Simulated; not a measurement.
hypothetical Ga (space group Fmmm)

```yaml
crystal:
  lattice:
    - [0.00000, 2.51581, 5.18369]
    - [1.39369, 0.00000, 5.18369]
    - [1.39369, 2.51581, 0.00000]
  atoms:
    - { symbol: Ga, position: [0.87110, 0.87110, 0.12890] }
    - { symbol: Ga, position: [0.12890, 0.12890, 0.87110] }
```

Scan: atom 1 (Ga, nearest neighbour Ga at 2.673 Å; its periodic images, 2.787 Å or more away, move with it) is displaced along Cartesian z, direction (0.000, 0.000, 1.000) in Cartesian axes, by s. The other atoms stay.

Method: PBE-D3(BJ) (plane waves to 420 eV, PAW, scalar-relativistic). k mesh 16×16×16 (Γ-centred), Fermi-Dirac smearing 0.05 eV. The energy includes the smearing's −TS. With partly filled bands, energies and forces of such displacements shift with the k mesh and the smearing. Ga was placed on the black-P prototype; in this space group it isn't among the measured cells at hand, so it is a hypothetical phase, unless it forms under other conditions. Ga was relaxed with its symmetry unable to fall. The relaxation of Ga began in Cmce and ended in this group. The zero of ΔE is the undisplaced structure. The last digit holds for this mesh only.

```tsv
s (Å)	ΔE (meV/cell)
-0.530	652.0
-0.424	401.1
-0.318	221.3
-0.212	98.3
-0.106	24.5
0.000	0.0
0.106	26.5
0.212	113.3
0.318	275.4
0.424	537.1
0.530	withheld
```

Task: Fit a polynomial form (powers 2, 3, 4) to the given rows and predict ΔE at s = 0.530.

Result: Least squares on the 10 given rows: ΔE = (2274)·s² + (887.1)·s³ + (1846)·s⁴, in meV/cell with s in Å; root-mean-square residual 0.90 meV/cell. At 0.530 the fit gives 916.5 meV/cell; the calculation gives 940.9 meV/cell, so the extrapolation is off by -24.4 (-2.6 %). The quadratic term alone would give 638.8 meV/cell.

(For displaced atoms, the force is minus the slope of the energy, and its curvature is a force constant, which sets phonon frequencies.)
